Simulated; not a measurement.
Given:

BRh (NiAs type, P6_3/mmc), a = 3.377 Å, b = 3.377 Å, c = 4.147 Å, α = 90.00°, β = 90.00°, γ = 120.00°.

This is the PBE-relaxed structure.

Task: All from DFT-PBE with PAW potentials, unless another level is named. Predict the electronic character.

Result: metallic (no gap).

Task: Next, the formation energy from the elements (no fitted shifts)?

Result: -0.39 eV/atom.

Task: What about the density of states at the Fermi level?

Result: 0.14 states/eV per atom (mean over ±0.08 eV).

The first step of the workflow began from a Materials Project structure, measured or hypothetical; the Crystallography Open Database copy checked does not list it. Its standing as an ambient phase is unchecked. The cell was relaxed with PBE under the symmetry of its start; whether a distortion lowers the energy is not shown. The run is not spin-polarised. The references are the lowest solids computed at this level, not always the standard phases. Spin–orbit coupling is left out wherever it is not named.

Potentials: the later of the program's two PAW sets.
